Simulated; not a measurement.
A geometry of BaTiO3 away from equilibrium: step 2 of the relaxation of a relaxed BaTiO3 cell, doubled along one cell vector, shaken by Gaussian noise of σ = 0.08 Å a coordinate. Level of theory: PBEsol (plane waves to 420 eV, PAW, scalar-relativistic). Γ-centred k-mesh 6×3×6 on the run's cell (coarser than for final values), Fermi–Dirac smearing 0.05 eV.

```xyz
10
Lattice="3.9780 -0.0037 -0.0059 -0.0074 7.9701 0.0014 -0.0059 0.0007 3.9925" Properties=species:S:1:pos:R:3 pbc="T T T"
Ba     1.9855     1.9645     1.9889
Ba     1.9649     5.9830     2.0093
Ti     0.0324     0.0127    -0.0330
Ti    -0.0727     3.9645    -0.0550
O      0.0747     1.9919     0.1038
O      0.0190     5.9721     0.0400
O      0.0307    -0.0084     2.0549
O     -0.0288     4.0042     2.0363
O      2.0033     0.0309     0.0192
O      2.0484     3.9569    -0.0453
```

**Question.** What forces act on the atoms (eV/Å)?

**Answer.** 
```json
[
 {"atom": "Ba1", "Fx": "0.06", "Fy": "0.23", "Fz": "0.00"},
 {"atom": "Ba2", "Fx": "0.10", "Fy": "-0.14", "Fz": "-0.14"},
 {"atom": "Ti3", "Fx": "-0.05", "Fy": "-0.35", "Fz": "-0.11"},
 {"atom": "Ti4", "Fx": "0.01", "Fy": "0.35", "Fz": "-0.03"},
 {"atom": "O5", "Fx": "-0.30", "Fy": "-0.08", "Fz": "-0.39"},
 {"atom": "O6", "Fx": "0.03", "Fy": "0.21", "Fz": "0.02"},
 {"atom": "O7", "Fx": "-0.15", "Fy": "0.11", "Fz": "0.19"},
 {"atom": "O8", "Fx": "0.32", "Fy": "-0.21", "Fz": "0.07"},
 {"atom": "O9", "Fx": "0.15", "Fy": "-0.15", "Fz": "0.06"},
 {"atom": "O10", "Fx": "-0.18", "Fy": "0.03", "Fz": "0.34"}
]
```

**Question.** What is the pressure?

**Answer.** -0.8 GPa, compression positive.

**Question.** How far above the relaxed end point is this geometry?

**Answer.** 0.01 eV/atom; the path ends in R3m (No. 160).

No spin polarisation in the result.

Of the parent cell (Pm-3m (No. 221)): This is a high-temperature form of BaTiO3; at low temperature it distorts.

The first start was generated by placing the elements on the sites of a structure type. A measured structure of BaTiO3 has the same space group, R3m (No. 160); the sites were not compared with it. Another known form has space group No. 99.
